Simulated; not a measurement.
As2Pt:
```yaml
crystal:
  lattice:
    - [6.00742, 0.00000, 0.00000]
    - [0.00000, 6.00742, 0.00000]
    - [0.00000, 0.00000, 6.00742]
  atoms:
    - { symbol: As, position: [0.38397, 0.38397, 0.38397] }
    - { symbol: As, position: [0.61603, 0.61603, 0.61603] }
    - { symbol: As, position: [0.11603, 0.61603, 0.88397] }
    - { symbol: As, position: [0.88397, 0.38397, 0.11603] }
    - { symbol: As, position: [0.88397, 0.11603, 0.61603] }
    - { symbol: As, position: [0.11603, 0.88397, 0.38397] }
    - { symbol: As, position: [0.61603, 0.88397, 0.11603] }
    - { symbol: As, position: [0.38397, 0.11603, 0.88397] }
    - { symbol: Pt, position: [0.00000, 0.00000, 0.00000] }
    - { symbol: Pt, position: [0.50000, 0.00000, 0.50000] }
    - { symbol: Pt, position: [0.50000, 0.50000, 0.00000] }
    - { symbol: Pt, position: [0.00000, 0.50000, 0.50000] }
```

Relaxed with r²SCAN. Special points in fractions of this cell's reciprocal vectors: Γ (0.000, 0.000, 0.000); X (0.000, 0.500, 0.000); M (0.500, 0.500, 0.000); R (0.500, 0.500, 0.500); X1 (0.500, 0.000, 0.000).

**Question.** List the band energies nearest the valence-band maximum at these points for the unnamed program at the r²SCAN level (PAW).

**Answer.** In eV from the valence-band maximum; about four levels below and three above (degenerate sets whole), none deeper than 8.9 eV; points with the same levels are listed once.

| k | below | above |
|---|---|---|
| Γ | -2.60 -2.60 -2.60 -1.04 -1.04 -1.04 | 0.74 0.74 0.74 |
| X | -1.30 -1.30 -0.97 -0.97 | 1.64 1.64 1.76 1.76 |
| M | -0.61 -0.61 -0.61 -0.61 | 2.05 2.05 2.05 2.05 |
| R | -0.76 -0.76 -0.76 -0.76 | 0.36 0.36 0.36 0.36 |

Space group Pa-3. The cell was relaxed with r²SCAN under the symmetry of its start. No spin polarisation was allowed. Scalar-relativistic: spin–orbit coupling is off unless named, which matters more the heavier the elements.

Potentials: the earlier of the program's two PAW sets.
